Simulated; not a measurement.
Input file for the program:

Input:
```yaml
crystal:
  lattice:
    - [1.7765113182, 1.0256692878, 6.0154463653]
    - [-1.7765113182, 1.0256692878, 6.0154463653]
    - [0.0, -2.0513385756, 6.0154463653]
  atoms:
    - { symbol: B, position: [0.0057316202, 0.0057316202, 0.0057316202] }
    - { symbol: As, position: [0.8893611064, 0.8893611064, 0.8893611064] }
    - { symbol: Si, position: [0.4925988471, 0.4925988471, 0.4925988471] }
    - { symbol: Si, position: [0.3622754263, 0.3622754263, 0.3622754263] }
kpoints:
  mp_grid: { grid: [13, 13, 13] }
basis: { xc_grid: 2 }
hamiltonian:
  xc: pbesol
  pseudopotentials: { paw: { folder: ./paw }, kind: paw }
scf:
  occupations: { method: gaussian, width: 0.05 }
relax:
  f_tol: 0.002
  max_steps: 60
  cell: { stress_tol: 0.015 }
output: { eigenvalues: true }
```

Output (shortened):

```
basis.fft_grid_basis auto: the FFT boxes are laid along the combinations [[1, 0, -1], [0, 1, -1], [0, 0, 1]] of the cell's own vectors, 3.553, 3.553 and 6.356 …
Pseudopotential: B, paw, valence charge 3
Pseudopotential: As, paw, valence charge 15
Pseudopotential: Si, paw, valence charge 4
Functional definition: PBEsol
Crystal: 4 atoms, lattice volume = 65.765 Å³
Basis set: ecut = 420 eV, 1257 PW (Γ), FFT grids on a1−a3, a2−a3, a3, exchange–correlation on 48×48×90 points (8 copies of the dense FFT grid, shifted against one another)
Bands: 17, of which v1, the nominal top of the filled ones, is band 13 counted from 1 (12 counted from 0)
Symmetry: 6 space group operations
Space group: R3m (ITA 160), of the structure as read, at distance tolerance 4.0e-5 Å
k-points: 231 of 2197 (time reversal used)
SCF iter   1: F=—  HF=-6209.686565 eV  |F-HF|=—  |Δ(HF+E_count)|=         —  Δρ=6.49e-2  dr2=5.09e0  ethr=3.10e-3  ⟨swp⟩=6.5  Hψ=24009  notcnv=0
preconditioner: auto → none
SCF iter   2: F=—  HF=-6208.567367 eV  |F-HF|=—  |Δ(HF+E_count)|=    1.12e0  Δρ=2.94e-2  dr2=1.49e0  ethr=3.10e-3  ⟨swp⟩=4.5  Hψ=9931  notcnv=0
SCF iter   3: F=—  HF=-6208.229900 eV  |F-HF|=—  |Δ(HF+E_count)|=   3.37e-1  Δρ=1.52e-2  dr2=1.09e-1  ethr=3.10e-3  ⟨swp⟩=3.1  Hψ=7772  notcnv=0  defer=4
SCF iter   4: F=—  HF=-6208.215136 eV  |F-HF|=—  |Δ(HF+E_count)|=   1.48e-2  Δρ=3.24e-3  dr2=3.16e-2  ethr=4.18e-4  ⟨swp⟩=3.1  Hψ=7439  notcnv=0
SCF iter   5: F=—  HF=-6208.207981 eV  |F-HF|=—  |Δ(HF+E_count)|=   7.16e-3  Δρ=1.10e-3  dr2=3.38e-3  ethr=1.22e-4  ⟨swp⟩=2.5  Hψ=6064  notcnv=0
SCF iter   6: F=—  HF=-6208.207104 eV  |F-HF|=—  |Δ(HF+E_count)|=   8.77e-4  Δρ=4.44e-4  dr2=3.21e-4  ethr=1.30e-5  ⟨swp⟩=2.0  Hψ=4882  notcnv=0
SCF iter   7: F=—  HF=-6208.207039 eV  |F-HF|=—  |Δ(HF+E_count)|=   6.45e-5  Δρ=1.09e-4  dr2=2.21e-5  ethr=1.23e-6  ⟨swp⟩=2.0  Hψ=5364  notcnv=0
SCF iter   8: F=—  HF=-6208.207027 eV  |F-HF|=—  |Δ(HF+E_count)|=   1.26e-5  Δρ=2.22e-5  dr2=7.64e-7  ethr=8.49e-8  ⟨swp⟩=2.0  Hψ=5021  notcnv=0
SCF iter   9: F=-6208.207026 eV  HF=-6208.207027 eV  |F-HF|=2.28e-8  |Δ(HF+E_count)|=   1.15e-7  Δρ=2.88e-6  dr2=1.19e-8  ethr=3.85e-10  ⟨swp⟩=7.3  Hψ=22811  notcnv=0
SCF 1 converged in 9 iterations: F = -6208.207026 eV  dr2 = 1.19e-8
relax step   1: F+E_penalty+E_count = -6208.20702650 eV  Δ(F+E_penalty+E_count) = +0.000e0 eV  max|allowed force component| = 1.564e-2 eV/Å  Δτ_max = 0.0000 Å  P = +0.001 GPa  Ω = 65.765 Å³  (9 SCF iters, dr2 threshold 1.00e-7 eV, accepted)
Crystal: 4 atoms, lattice volume = 65.762 Å³
Basis set: ecut = 420 eV, 1251 PW (Γ), FFT grids on a1−a3, a2−a3, a3, exchange–correlation on 48×48×90 points (8 copies of the dense FFT grid, shifted against one another)
iter 1 solved again at ethr=4.08e-8 eV; its pass at ethr=3.10e-3 eV (dr2=1.06e-5 eV) is discarded
SCF iter   1: F=—  HF=-6208.207055 eV  |F-HF|=—  |Δ(HF+E_count)|=         —  Δρ=1.04e-4  dr2=1.25e-5  ethr=4.08e-8  ⟨swp⟩=2.2  Hψ=25422  notcnv=0
preconditioner: auto → Kerker (q_TF=auto, 2.337 Å⁻¹)
SCF iter   2: F=—  HF=-6208.207046 eV  |F-HF|=—  |Δ(HF+E_count)|=   8.63e-6  Δρ=6.40e-5  dr2=6.02e-6  ethr=4.08e-8  ⟨swp⟩=1.0  Hψ=3927  notcnv=0
SCF iter   3: F=—  HF=-6208.207045 eV  |F-HF|=—  |Δ(HF+E_count)|=   1.78e-6  Δρ=1.25e-5  dr2=3.40e-7  ethr=2.32e-8  ⟨swp⟩=2.1  Hψ=5027  notcnv=0
SCF iter   4: F=—  HF=-6208.207044 eV  |F-HF|=—  |Δ(HF+E_count)|=   6.51e-8  Δρ=5.70e-6  dr2=7.07e-8  ethr=1.31e-9  ⟨swp⟩=2.1  Hψ=6802  notcnv=0
SCF iter   5: F=-6208.207044 eV  HF=-6208.207044 eV  |F-HF|=5.29e-9  |Δ(HF+E_count)|=   3.03e-8  Δρ=2.43e-6  dr2=8.23e-9  ethr=6.57e-11  ⟨swp⟩=5.8  Hψ=17501  notcnv=0
SCF 2 converged in 5 iterations: F = -6208.207044 eV  dr2 = 8.23e-9
relax step   2: F+E_penalty+E_count = -6208.20704443 eV  Δ(F+E_penalty+E_count) = -1.793e-5 eV  max|allowed force component| = 1.181e-2 eV/Å  Δτ_max = 0.0012 Å  P = -0.012 GPa  Ω = 65.762 Å³  energy of the carried Pulay correction = +7.218e-7 eV  (5 SCF …
Crystal: 4 atoms, lattice volume = 65.756 Å³
iter 1 solved again at ethr=4.33e-9 eV; its pass at ethr=3.10e-3 eV (dr2=1.13e-6 eV) is discarded
SCF iter   1: F=—  HF=-6208.207062 eV  |F-HF|=—  |Δ(HF+E_count)|=         —  Δρ=3.81e-5  dr2=1.28e-6  ethr=4.33e-9  ⟨swp⟩=2.2  Hψ=25425  notcnv=0
preconditioner: auto → Kerker (q_TF=auto, 2.337 Å⁻¹)
SCF iter   2: F=—  HF=-6208.207055 eV  |F-HF|=—  |Δ(HF+E_count)|=   7.12e-6  Δρ=2.30e-5  dr2=5.24e-7  ethr=4.33e-9  ⟨swp⟩=1.0  Hψ=3928  notcnv=0
SCF iter   3: F=—  HF=-6208.207055 eV  |F-HF|=—  |Δ(HF+E_count)|=   1.16e-7  Δρ=3.14e-6  dr2=1.64e-8  ethr=2.02e-9  ⟨swp⟩=2.0  Hψ=4913  notcnv=0
SCF iter   4: F=-6208.207055 eV  HF=-6208.207055 eV  |F-HF|=2.55e-9  |Δ(HF+E_count)|=   3.48e-9  Δρ=2.11e-6  dr2=5.00e-9  ethr=3.35e-11  ⟨swp⟩=5.1  Hψ=15124  notcnv=0
SCF 3 converged in 4 iterations: F = -6208.207055 eV  dr2 = 5.00e-9
relax step   3: F+E_penalty+E_count = -6208.20705459 eV  Δ(F+E_penalty+E_count) = -1.017e-5 eV  max|allowed force component| = 1.645e-3 eV/Å  Δτ_max = 0.0006 Å  P = -0.001 GPa  Ω = 65.756 Å³  energy of the carried Pulay correction = +1.800e-6 eV  (4 SCF …
Crystal: 4 atoms, lattice volume = 65.756 Å³
iter 1 solved again at ethr=9.11e-8 eV; its pass at ethr=3.10e-3 eV (dr2=2.37e-5 eV) is discarded
SCF iter   1: F=—  HF=-6208.207060 eV  |F-HF|=—  |Δ(HF+E_count)|=         —  Δρ=5.65e-6  dr2=6.32e-9  ethr=9.11e-8  ⟨swp⟩=3.2  Hψ=34871  notcnv=0
preconditioner: auto → Kerker (q_TF=auto, 2.337 Å⁻¹)
SCF iter   2: F=—  HF=-6208.207053 eV  |F-HF|=—  |Δ(HF+E_count)|=   7.20e-6  Δρ=2.97e-6  dr2=3.06e-9  ethr=2.43e-11  ⟨swp⟩=3.0  Hψ=8130  notcnv=0
SCF iter   3: F=—  HF=-6208.207053 eV  |F-HF|=—  |Δ(HF+E_count)|=   1.38e-8  Δρ=1.03e-6  dr2=1.19e-9  ethr=1.18e-11  ⟨swp⟩=1.0  Hψ=3927  notcnv=0
SCF iter   4: F=—  HF=-6208.207053 eV  |F-HF|=—  |Δ(HF+E_count)|=  5.09e-11  Δρ=6.69e-7  dr2=1.08e-10  ethr=4.59e-12  ⟨swp⟩=2.9  Hψ=7076  notcnv=0
SCF iter   5: F=—  HF=-6208.207053 eV  |F-HF|=—  |Δ(HF+E_count)|=  8.05e-10  Δρ=1.13e-7  dr2=1.11e-11  ethr=1.00e-12  ⟨swp⟩=1.1  Hψ=3970  notcnv=0
SCF iter   6: F=-6208.207053 eV  HF=-6208.207053 eV  |F-HF|=2.73e-12  |Δ(HF+E_count)|=  1.36e-11  Δρ=3.03e-8  dr2=1.03e-12  ethr=1.00e-12  ⟨swp⟩=6.2  Hψ=17760  notcnv=0
SCF 4 converged in 6 iterations: F = -6208.207053 eV  dr2 = 1.03e-12
relax step   4: F+E_penalty+E_count = -6208.20705278 eV  Δ(F+E_penalty+E_count) = +1.814e-6 eV  max|allowed force component| = 1.662e-3 eV/Å  Δτ_max = 0.0000 Å  P = -0.001 GPa  Ω = 65.756 Å³  stress off target by 3.32e-3 GPa  SCF on the basis re-selected at …
basis re-selected at this cell: Δ(F+E_penalty+E_count) = +1.814e-6 eV, ΔP =  0.000 GPa vs the last step
the relaxation is at rest under the 6 symmetry operations that the run kept from its start: a minimum is not shown …
SCF converged after 6 iterations
Free energy (F): -6208.207053 eV
Harris-Foulkes:  -6208.207053 eV  (|F-HF|=2.73e-12)
Internal energy: -6208.206532 eV  (E = F + TS)
E sigma→0 (E₀):  -6208.206792 eV
Entropy (-TS):   -0.000521 eV (-0.130 meV/atom)
Fermi energy:    8.514066 eV
--- Per-component energies (eV) ---
  E_band       = -238.159618
  E_kinetic    = 227.021114
  E_local      = -2629.666162  (includes V_loc(G=0)·N_el)
  E_nonlocal   = -337.288393
  E_hartree    = 1414.808449
  E_xc         = -214.535731
  E_vxc        = -208.027639  (∫ρ·V_xc dr)
  E_paw        = -3042.008362  (= ΣΔE_a)
  E_vpaw       = -119.815541  (= ΣTr[D̂ρ^β])
  E_aug_tail   = 0.000074  (compensation charges beyond the density's cutoff)
  E_ewald      = -1627.581784
  E_core_change = 1.044263  (= ΣΔE_core)
  E_smearing   = -0.000521  (= −TS)
  E_closure    =  0.000000  (closes the sum)
  Σ components = -6208.207053   (vs F -6208.207053, Δ=0.00e0)
  [band-id]    e_kinetic+e_local+e_nonlocal+2·e_hartree+e_vxc+e_vpaw+e_augmentation_tail = -238.159648   (vs E_band -238.159618, Δ=-2.97e-5)
--- Forces (eV/Å), atoms counted from 1 ---
  atom   1  B      0.00000000     0.00000000     0.00108368
  atom   2  As     0.00000000     0.00000000     0.00001109
  atom   3  Si     0.00000000     0.00000000     0.00056682
  atom   4  Si     0.00000000     0.00000000    -0.00166191
  max |Σ_I F_I| component: 3.05e-7 eV/Å
--- Stress (GPa, compression-positive) ---
       -0.003104       0.000000       0.000000
        0.000000      -0.003104       0.000000
        0.000000       0.000000       0.003317
  P = ⅓ Tr σ = -0.0010 GPa (-0.010 kbar)
--- Band table (eV; the first three rows and the last of 231) ---
  k-point 0: bands = ["-27.8309", "-27.8309", "-27.8002", "-27.7970", "-27.7970", "-6.2408", "-1.8780", "-0.1257", "6.7722", "6.7722", "8.1533", "8.6760", "8.6760", "10.0146", "10.7421", "11.1228", "11.1228"]
  k-point 1: bands = ["-27.8309", "-27.8305", "-27.8000", "-27.7971", "-27.7970", "-6.1622", "-1.8158", "-0.0508", "6.1022", "6.6302", "7.9645", "8.1327", "8.4267", "10.3890", "10.8100", "11.3114", "11.4560"]
  k-point 2: bands = ["-27.8310", "-27.8296", "-27.7994", "-27.7975", "-27.7971", "-5.9291", "-1.6324", "0.1589", "4.8194", "6.2860", "6.8905", "7.6338", "7.9209", "10.3505", "10.9116", "11.8758", "12.1701"]
  k-point 230: bands = ["-27.8309", "-27.8305", "-27.8000", "-27.7971", "-27.7970", "-6.0093", "-2.9554", "3.2070", "3.7524", "6.2495", "6.6957", "7.7833", "8.1593", "10.9098", "11.4353", "11.9102", "12.2604"]
--- Relaxed structure (3 steps of the walk, 3 accepted, 1 SCFs on fresh bases) ---
  F+E_penalty+E_count = -6208.20705278 eV   max|allowed force component| = 1.662e-3 eV/Å   (the final SCF, on the basis selected at the relaxed cell)
  cell:  # Å, volume = 65.7565 Å³
    - [1.7759380092235835, 1.025338287689324, 6.018556879995257]
    - [-1.7759380092235835, 1.025338287689324, 6.018556879995257]
    - [0.0, -2.050676575378648, 6.018556879995257]
  atoms:
    - { symbol: B, position: [0.005707950313727577, 0.005707950313727577, 0.005707950313727577] }
    - { symbol: As, position: [0.8893959023254459, 0.8893959023254459, 0.8893959023254459] }
    - { symbol: Si, position: [0.49255903354627195, 0.49255903354627195, 0.49255903354627195] }
    - { symbol: Si, position: [0.3623041138145545, 0.3623041138145545, 0.3623041138145545] }
```

Cost: roughly 3 core-minutes on shared cores.

The start of the workflow was typed in or built on a structure type; neither database checked (COD, Materials Project) lists it. Whether it is the stable phase at ambient conditions was not checked. Symmetry was held in the PBEsol relaxation; its stability against distortions is not shown here. Scalar-relativistic: spin–orbit coupling is off unless named, which matters more the heavier the elements.

Potentials: the earlier of the program's two PAW sets. The files were generated under PBE; for other functionals the program regenerates the frozen cores, and for LDA and PBEsol the local potential too.

The program is a plane-wave DFT code.
